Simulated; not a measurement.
Here is the system:

V3Ge:
```cif
data_GeV3
_chemical_formula_sum 'Ge1 V3'
_space_group_name_H-M_alt 'P 1'
_space_group_IT_number 1
_cell_length_a 4.19397
_cell_length_b 4.19397
_cell_length_c 4.19397
_cell_angle_alpha 60.000
_cell_angle_beta 60.000
_cell_angle_gamma 60.000
loop_
_space_group_symop_operation_xyz
  'x, y, z'
loop_
_atom_site_label
_atom_site_type_symbol
_atom_site_fract_x
_atom_site_fract_y
_atom_site_fract_z
_atom_site_occupancy
Ge1 Ge 0.00000 0.00000 0.00000 1
V1 V 0.50000 0.50000 0.50000 1
V2 V 0.25000 0.25000 0.25000 1
V3 V 0.75000 0.75000 0.75000 1
```
Starting moments (μB, in the order of the atoms Ge V V V): 0.0 -0.1 0.2 0.2.

This is the PBEsol-relaxed structure.

**Question.** All from PBEsol in a plane-wave PAW code, unless another level is named. Give the electronic character.

**Answer.** metallic (no gap).

**Question.** Next, the formation energy from the elements (no fitted shifts)?

**Answer.** -0.20 eV/atom.

**Question.** Give the density of states at the Fermi level.

**Answer.** 1.5 states/eV per atom (mean over ±0.08 eV).

Space group Fm-3m. The cell is a constructed one: a structure type filled with these elements; neither database checked (COD, Materials Project) lists it. COD files the formula under space group No. 223, so this cell is another polymorph or a model. Its standing as an ambient phase is unchecked. Symmetry was held in the PBEsol relaxation. At this level the phase is mechanically unstable. The final state is ferromagnetic, the only order run, not a proven ground state. The references are the lowest solids computed at this level, not always the standard phases. Scalar-relativistic: spin–orbit coupling is off unless named, which matters more the heavier the elements.

Potentials: the earlier of the program's two PAW sets. The files were generated under PBE; for other functionals the program regenerates the frozen cores, and for LDA and PBEsol the local potential too.
